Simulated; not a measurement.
Al₂O₃:
Space group R-3c, hexagonal axes (No. 167); a = 4.8079 Å, b = 4.8079 Å, c = 13.1226 Å, α = 90.00°, β = 90.00°, γ = 120.00°

```tsv
atom	site	symmetry	x	y	z
Al	12c	3.	0.0000	0.0000	0.1479
O	18e	.2	0.3062	0.3062	0.2500
```
(The calculation used a cell of 10 atoms; values per cell refer to that cell.)

Relaxed at zero pressure with PBE (plane waves, PAW).

Q: The volume is lowered by 3 % and shape and atoms relax at that volume. What pressure results, and how do the axes share the change?

A: 7.5 GPa; a -1.0 %, b -1.0 %, c -1.1 %; the energy rises by 6 meV/atom.

Q: The gap sampled on the k-mesh is 5.86 eV before. And after?

A: 6.23 eV.

Q: Give the new structure.

A: 
Space group R-3c, hexagonal axes (No. 167); a = b = 4.761 Å, c = 12.979 Å, α = β = 90.00°, γ = 120.00°

| atom | site | symmetry | x | y | z |
|---|---|---|---|---|---|
| Al | 12c | 3. | 0.0000 | 0.0000 | 0.1479 |
| O | 18e | .2 | 0.3064 | 0.3064 | 0.2500 |

The phase is kept; no other phase was compared at this pressure.

The PBE relaxation kept the symmetry of its start.

Potentials: the earlier of the program's two PAW sets.
